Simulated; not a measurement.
B2Ru:
```
CELL_PARAMETERS angstrom
      3.00598     0.00000     0.00000
     -1.50299     2.60326     0.00000
      0.00000     0.00000     3.23124
ATOMIC_POSITIONS crystal
  Ru 0.00000 0.00000 0.00000
  B  0.33333 0.66667 0.50000
  B  0.66667 0.33333 0.50000
```

Relaxed with PBEsol. Special points in fractions of this cell's reciprocal vectors: Γ (0.000, 0.000, 0.000); M (0.500, 0.000, 0.000); K (0.333, 0.333, 0.000); A (0.000, 0.000, 0.500); L (0.500, 0.000, 0.500); H (0.333, 0.333, 0.500).

Q: List the band energies nearest the Fermi level at these points for PBEsol with spin–orbit coupling (plane waves, PAW).

A: In eV from the Fermi level; about four levels below and three above (degenerate sets whole), none deeper than 8.9 eV; points with the same levels are listed once.

```tsv
k	below	above
Γ	-1.54 -1.54 -1.40 -1.40	1.71 1.71 1.86 1.86
M	-2.06 -2.06 -0.36 -0.36	0.57 0.57 2.28 2.28
K	-1.40 -1.40 -0.71 -0.71	5.81 5.81 5.89 5.89
A	-1.50 -1.50 -1.50 -1.50	5.59 5.59 9.22 9.22
L	-0.64 -0.64 -0.19 -0.19	2.24 2.24 2.63 2.63
H	-5.19 -5.19 -0.64 -0.64	1.92 1.92 2.01 2.01
```

Space group P6/mmm. The cell is a constructed one: a structure type filled with these elements; neither database checked (COD, Materials Project) lists it. COD files the formula under space group No. 59. Its standing as an ambient phase is unchecked. The cell was relaxed with PBEsol under the symmetry of its start; whether a distortion lowers the energy is not shown. No spin polarisation was allowed.

Potentials: the earlier of the program's two PAW sets. The files were generated under PBE; for other functionals the program regenerates the frozen cores, and for LDA and PBEsol the local potential too.
